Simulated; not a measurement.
Polymorphs of SiO2, each relaxed with DFT-PBE+D3(BJ) with PAW potentials:

A: CdI2 type (P-3m1)
a = 2.6865 Å, b = 2.6865 Å, c = 4.5996 Å, α = 90.00°, β = 90.00°, γ = 120.00°

| atom | site | symmetry | x | y | z |
|---|---|---|---|---|---|
| Si | 1a | -3m. | 0.0000 | 0.0000 | 0.0000 |
| O | 2d | 3m. | 0.3333 | 0.6667 | 0.1991 |

B: P6_3/mmc
a = 2.6128 Å, b = 2.6128 Å, c = 9.8788 Å, α = 90.00°, β = 90.00°, γ = 120.00°

```csv
atom,site,symmetry,x,y,z
Si,2c,-6m2,0.3333,0.6667,0.2500
O,4f,3m.,0.6667,0.3333,0.1402
```

Question: Rank these by energy per atom at 0 K (lowest first), as PBE+D3(BJ) gives it.

Answer: A (+0 meV/atom), B (+758 meV/atom)

Question: Give each one's gap.

Answer: A 6.14 eV; B 3.13 eV.

Constructed cells (a structure type filled with these elements, in neither database checked): A. Not the usual ambient phase: A; B. Unstable at this level: B. All cells were relaxed under the symmetry of their starts (and spin orders); stability against distortions was not tested throughout.

Energies hold the estimated change up to a 700 eV cutoff; steps of a few meV lie near the error of the meshes.

Potentials: the later of the program's two PAW sets.
